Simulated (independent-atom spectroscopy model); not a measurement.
X-ray reflectivity of In / SiC

Calculated: specular X-ray reflectivity by Parratt recursion with Névot-Croce roughness and Henke factors; no beam divergence or background; θ is the grazing angle of incidence, not 2θ. Photon energy 8047.8 eV; layers from the top.

| layer | density (g/cm³) | thickness (nm) | roughness of its top (nm) |
| --- | --- | --- | --- |
| In | 6.38 | 1.98 | 0.49 |
| SiC | 3.21 | substrate | 0.42 |

(θ (°), log₁₀ R): (0.100, -0.02), (0.150, -0.04), (0.200, -0.06), (0.250, -0.11), (0.300, -0.88), (0.350, -1.25), (0.400, -1.50), (0.450, -1.69), (0.500, -1.85), (0.550, -1.99), (0.600, -2.12), (0.650, -2.24), (0.700, -2.35), (0.750, -2.45), (0.800, -2.55), (0.850, -2.65), (0.900, -2.75), (0.950, -2.84), (1.000, -2.94), (1.050, -3.03), (1.100, -3.13), (1.150, -3.23), (1.200, -3.32), (1.250, -3.42), (1.300, -3.52), (1.350, -3.63), (1.400, -3.73), (1.450, -3.84), (1.500, -3.95), (1.550, -4.07), (1.600, -4.19), (1.650, -4.31), (1.700, -4.44), (1.750, -4.57), (1.800, -4.71), (1.850, -4.86), (1.900, -5.01), (1.950, -5.17), (2.000, -5.34), (2.050, -5.52), (2.100, -5.71), (2.150, -5.90), (2.200, -6.08), (2.250, -6.25), (2.300, -6.38), (2.350, -6.45), (2.400, -6.47), (2.450, -6.46), (2.500, -6.43), (2.550, -6.41)

The reflectivity stays below one half from 0.3° on. Away from its ends the grid shows 1 minimum deeper than 0.02 in log₁₀ R, and log₁₀ R is -6.4 at 2.55°.
